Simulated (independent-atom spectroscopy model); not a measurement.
**Microprobe k-ratios of BaZnPF**

Material: BaZnPF, density 5.137 g/cm³ (from a cell in the Crystallography Open Database). k-ratios are calculated against notional pure-element standards by Monte Carlo with 8000 tracks; absorption is included, secondary fluorescence is not, and H to Be give no line. Absorption of lines under 1 keV comes from tables that are poor there, so their k-ratios are uncertain by tens of per cent; lines near an edge of the matrix are ill-defined too.

Beam 15 keV at normal incidence, take-off angle 40°.

```
 line  mass share (%)  k-ratio  k / mass fraction  escaping fraction  mean depth (nm)
Ba Lα            54.4    0.484               0.89               0.93              290
Zn Kα            25.9    0.270               1.04               0.97              200
 P Kα            12.3   0.0969               0.79               0.63              340
 F Kα             7.5   0.0581               0.77               0.47              370
```

Run: 0.80 s of CPU time on 1 thread of Intel(R) Xeon(R) Processor @ 2.60GHz (shared host), peak memory 0.87 GiB. The time includes the standards where they had not yet been cached.
